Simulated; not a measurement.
BP (wurtzite, P6_3mc) at seven volumes, PBEsol in a plane-wave PAW code, shape and atoms relaxed at each. One row is withheld.

| V (Å³/atom) | P (GPa) |
|---|---|
| 10.505 | 19.13 |
| 10.851 | ? |
| 11.197 | 5.48 |
| 11.544 | -0.01 |
| 11.890 | -4.76 |
| 12.236 | -8.87 |
| 12.583 | -12.43 |

Fit the shown pressures and predict the withheld one.

Third-order Birch–Murnaghan: P = (3/2)B₀(x^(7/2) − x^(5/2))[1 + (3/4)(B′ − 4)(x − 1)] with x = (V₀/V)^(2/3). Least squares on the six rows gives V₀ = 11.543 Å³/atom, B₀ = 169.8 GPa, B′ = 3.79. At V = 10.851, x = 1.0421 and P = 11.80 GPa. The run itself gave 11.81 GPa.

The workflow started from a Materials Project entry (that database holds measured and hypothetical structures alike); the Crystallography Open Database copy checked does not list it. It is not the phase usual at ambient conditions (space group No. 216). Symmetry was held in the PBEsol relaxation; its stability against distortions is not shown here.

Potentials: the earlier of the program's two PAW sets. The files were generated under PBE; for other functionals the program regenerates the frozen cores, and for LDA and PBEsol the local potential too.
